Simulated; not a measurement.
A starting guess for Sc:

```
CELL_PARAMETERS angstrom
      3.31426     0.00000     0.00000
     -1.65713     2.87023     0.00000
      0.00000     0.00000    10.51227
ATOMIC_POSITIONS crystal
  Sc 0.00000 0.00000 0.00000
  Sc 0.00000 0.00000 0.50000
  Sc 0.33333 0.66667 0.25000
  Sc 0.66667 0.33333 0.75000
```

Q: What pressure does the unnamed program at the PBEsol level (PAW) find here?

A: -2.9 GPa.

Q: Cell and atoms are relaxed under the start's symmetry. What changes?

A: The volume shrinks by 5.7 % and the energy changes by -14 meV/atom; space group P6_3/mmc. Structure at the end of this first relaxation, on a coarse k-mesh:
```
CELL_PARAMETERS angstrom
      3.24483     0.00000     0.00000
     -1.62241     2.81010     0.00000
      0.00000     0.00000    10.34326
ATOMIC_POSITIONS crystal
  Sc 0.00000 0.00000 0.00000
  Sc 0.00000 0.00000 0.50000
  Sc 0.33333 0.66667 0.25000
  Sc 0.66667 0.33333 0.75000
```

The start of the workflow was typed in or built on a structure type. Its sites differ from those of the usual phase in this space group: another stacking or structure type. The cell was relaxed with PBEsol under the symmetry of its start; its stability against distortions is not shown here. The run is not spin-polarised.

Potentials: the earlier of the program's two PAW sets. The files were generated under PBE; for other functionals the program regenerates the frozen cores, and for LDA and PBEsol the local potential too.
